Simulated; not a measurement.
With the unnamed program at the PBEsol level (PAW), VS2 in the hexagonal phase (P6_3/mmc; V on 2c, S on 4f) relaxes to a = 3.122 Å, c = 11.857 Å. V has 6 nearest neighbours from 2.33 Å (trigonal prismatic); S has 3 nearest neighbours from 2.33 Å (trigonal pyramidal). Its formation energy from the elements is -0.95 eV/atom, with no fitted shifts.

Electronic character: metallic (no gap). The magnetic state found is ferromagnetic. The net moment is 0.22 μB per atom.

The first step of the workflow began from a Materials Project structure, measured or hypothetical; the Crystallography Open Database copy checked does not list it. Its standing as an ambient phase is unchecked. Symmetry was held in the PBEsol relaxation; its stability against distortions is not shown here. The final state is ferromagnetic, chosen from 5 collinear starts compared on coarse meshes (ties went to the first, and starts can fall back to one state), not a proven ground state. No Hubbard U is applied. A crystal of weakly bound layers computed without a dispersion correction: the cell and the soft elastic constants depend strongly on that. The compound may be a true metal, but semilocal functionals without U, or a wrong spin order, can also close a gap. The references are the lowest solids computed at this level, not always the standard phases.

Potentials: the later of the program's two PAW sets.
